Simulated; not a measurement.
How far is this Ta₂F from the hull?

The calculation used DFT PBE, scalar-relativistic, plane waves, PAW. Settings: cutoff 420 eV, Γ-centred meshes spaced at most about 0.3 Å⁻¹, and about 0.25 Å⁻¹ or finer for metals (2π included), Gaussian smearing. No spin polarisation.

Energies over the elements count from the elements' standard structures at the same level (F₂ as a molecule), with no fitted energy shifts.

All energies are static (0 K, no zero-point motion). No dispersion correction is applied, so the spacing and binding between layers, chains or molecules are poorly described (TaF5 C2/m). Spin–orbit coupling, which can matter for Ta, is left out. In Ta2F P-3m1 an odd number of electrons in the primitive cell allows no gap without spin; a larger cell or a magnetic state could open one. A magnetic state wasn't ruled out in cells without spin, among them Ta2F P-3m1.

The competitors are the elements and 2 reference phases of this chemical system (from databases or known types: TaF3, TaF5), relaxed at the same level; other known phases may be missing.

The candidate was reached from: close-packed metal layers stacked AB.

```cif
data_structure
_symmetry_space_group_name_H-M 'P-3m1'
_symmetry_Int_Tables_number 164
_cell_length_a 2.8482
_cell_length_b 2.8482
_cell_length_c 6.5163
_cell_angle_alpha 90.000
_cell_angle_beta 90.000
_cell_angle_gamma 120.000
_cell_volume 45.78
loop_
_atom_site_label
_atom_site_type_symbol
_atom_site_symmetry_multiplicity
_atom_site_Wyckoff_symbol
_atom_site_fract_x
_atom_site_fract_y
_atom_site_fract_z
_atom_site_occupancy
Ta1 Ta 2 d 0.33333 0.66667 0.69449 1
F1 F 1 a 0.00000 0.00000 0.00000 1
```

**Question.** Is it stable, and against what?

**Answer.** Not stable. Its formation energy is -0.485 eV/atom. The lowest competing mixture at this composition is this:

```
phase    space group             source  share of atoms  ΔE_f (eV/atom)
   Ta              -            element          0.6000         -0.0011
 TaF5  C2/m (No. 12)  Materials Project          0.4000          -3.235
```

The lowest database cell of Ta (-0.0011) lies slightly below the reference, hence the non-zero entry.

The mixture lies at -1.295 eV/atom, and the candidate lies 0.81 eV/atom above it. The candidate matches no cell in the subsets of the Crystallography Open Database and the Materials Project at hand. The margin is far too high for a likely synthesis.
